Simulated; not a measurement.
CH3SH on the (001) surface of ZrS₂, space group P-3m1 (No. 164) (top face towards +c; held atoms: 1, 2, 3, 4, 5, 6, 7, 8, 9), one molecule per 103.0 Å². Starting structure (flat, lowest atom H over a top S site; the molecule's atoms stand last):

```yaml
crystal:
  lattice:
    - [10.90506, 0.00000, 0.00000]
    - [-5.45253, 9.44406, 0.00000]
    - [0.00000, 0.00000, 22.73401]
  atoms:
    - { symbol: S, position: [0.22222, 0.11111, 0.35190] }
    - { symbol: S, position: [0.22222, 0.44444, 0.35190] }
    - { symbol: S, position: [0.22222, 0.77778, 0.35190] }
    - { symbol: S, position: [0.55556, 0.11111, 0.35190] }
    - { symbol: S, position: [0.55556, 0.44444, 0.35190] }
    - { symbol: S, position: [0.55556, 0.77778, 0.35190] }
    - { symbol: S, position: [0.88889, 0.11111, 0.35190] }
    - { symbol: S, position: [0.88889, 0.44444, 0.35190] }
    - { symbol: S, position: [0.88889, 0.77778, 0.35190] }
    - { symbol: Zr, position: [0.00000, 0.00000, 0.41629] }
    - { symbol: Zr, position: [0.00000, 0.33333, 0.41629] }
    - { symbol: Zr, position: [0.00000, 0.66667, 0.41629] }
    - { symbol: Zr, position: [0.33333, 0.00000, 0.41629] }
    - { symbol: Zr, position: [0.33333, 0.33333, 0.41629] }
    - { symbol: Zr, position: [0.33333, 0.66667, 0.41629] }
    - { symbol: Zr, position: [0.66667, 0.00000, 0.41629] }
    - { symbol: Zr, position: [0.66667, 0.33333, 0.41629] }
    - { symbol: Zr, position: [0.66667, 0.66667, 0.41629] }
    - { symbol: S, position: [0.11111, 0.22222, 0.48069] }
    - { symbol: S, position: [0.11111, 0.55556, 0.48069] }
    - { symbol: S, position: [0.11111, 0.88889, 0.48069] }
    - { symbol: S, position: [0.44444, 0.22222, 0.48069] }
    - { symbol: S, position: [0.44444, 0.55556, 0.48069] }
    - { symbol: S, position: [0.44444, 0.88889, 0.48069] }
    - { symbol: S, position: [0.77778, 0.22222, 0.48069] }
    - { symbol: S, position: [0.77778, 0.55556, 0.48069] }
    - { symbol: S, position: [0.77778, 0.88889, 0.48069] }
    - { symbol: C, position: [0.84463, 0.24589, 0.63448] }
    - { symbol: S, position: [0.92888, 0.13844, 0.63448] }
    - { symbol: H, position: [0.77778, 0.22222, 0.67435] }
    - { symbol: H, position: [0.92713, 0.35955, 0.63448] }
    - { symbol: H, position: [0.77778, 0.22222, 0.59462] }
    - { symbol: H, position: [0.79799, 0.01121, 0.63448] }
```

Level of theory: DFT PBE+D3(BJ), scalar-relativistic, plane waves, PAW. Cutoff 420 eV; k points 2×2×1 on the computed 33-atom cell (Γ-centred); Gaussian smearing, width 0.05 eV; no spin polarisation. The cell repeats along c with a dipole correction in the vacuum.

E_ads is per molecule, from the clean relaxed slab and the free relaxed molecule; negative means bound; no zero-point or thermal terms, forces under 0.04 eV/Å, and the free molecule is spin-polarised where open-shell. Heights count from the highest slab atom.

Q: How strongly does it adsorb?

A: -0.33 eV.

Q: Does the molecule survive, and how close does it come to the surface?

A: It stays whole. Its lowest atom lies 2.33 Å over the highest slab atom; shortest contacts H–S 2.99 Å.

Q: How does the dipole along +c change?

A: The dipole changes by +0.137 e·Å a cell.

Each end is the local minimum that its start leads to.

Wall time of the runs, where recorded: PBE+D3(BJ) single point (3 runs, 6 to 33 atoms), 3.1 to 17 s each on 4 threads; PBE+D3(BJ) cell relaxation (3 atoms), 31 s on one thread; PBE+D3(BJ) relaxation (4 runs, 6 to 33 atoms), 10 s to 7.7 min each on 4 threads. They ran on various AMD EPYC, Arm Neoverse and Intel Xeon processors. Launch command of the longest: `dft run input.yaml --threads 4 --pin off --max-ram 10240MiB --backend cpu --events-out ev --progress --plain --runs-dir out`. Each time covers all that its run computed. The hosts were shared with other jobs. The program was a development build.
